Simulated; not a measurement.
A starting guess for BN:

```
CELL_PARAMETERS angstrom
      0.00000     1.86242     1.86242
      1.86242     0.00000     1.86242
      1.86242     1.86242     0.00000
ATOMIC_POSITIONS crystal
  N  0.75000 0.75000 0.75000
  B  0.00000 0.00000 0.00000
```

Q: What pressure does PBEsol (plane waves, PAW) find here?

A: -31.4 GPa.

Q: Cell and atoms are relaxed under the start's symmetry. What changes?

A: The volume shrinks by 9.3 % and the energy changes by -63 meV/atom; space group F-43m. Structure at the end of this relaxation, on an 11×11×11 k-mesh:
```
CELL_PARAMETERS angstrom
      0.00000     1.80286     1.80286
      1.80286     0.00000     1.80286
      1.80286     1.80286     0.00000
ATOMIC_POSITIONS crystal
  N  0.75000 0.75000 0.75000
  B  0.00000 0.00000 0.00000
```

The cell was relaxed with PBEsol under the symmetry of its start.

Potentials: the later of the program's two PAW sets.
